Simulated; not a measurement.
Here is the system:

AlP:
Space group P6₂22 (No. 180); a = b = 3.821 Å, c = 8.633 Å, α = β = 90.00°, γ = 120.00°

```json
[
 {"atom": "Al", "site": "3d", "symmetry": "222", "x": "0.5000", "y": "0.0000", "z": "0.5000"},
 {"atom": "P", "site": "3c", "symmetry": "222", "x": "0.5000", "y": "0.0000", "z": "0.0000"}
]
```

This is the PBEsol-relaxed structure.

### Question
All from the unnamed program at the PBEsol level (PAW), unless another level is named. Give the formation energy from the elements (no fitted shifts).

### Answer
-404 meV/atom.

### Question
And the smallest direct gap on the standard path?

### Answer
1.93 eV.

### Question
Predict the hole effective mass.

### Answer
0.15, 7.9, 7.9 mₑ (principal values).

### Question
And the conduction-band minimum?

### Answer
at M (3 equivalent valleys).

### Question
Give the weight of the valence-edge state by species (Voronoi cells).

### Answer
P 74 %, Al 26 %.

Space group P6_222. The start of the workflow was typed in or built on a structure type; neither database checked (COD, Materials Project) lists it. It is not the phase usual at ambient conditions (space group No. 216). The cell was relaxed with PBEsol under the symmetry of its start; of distortions, only those at the zone centre were tested. The references are the lowest solids computed at this level, not always the standard phases.

Potentials: the earlier of the program's two PAW sets. The files were generated under PBE; for other functionals the program regenerates the frozen cores, and for LDA and PBEsol the local potential too.
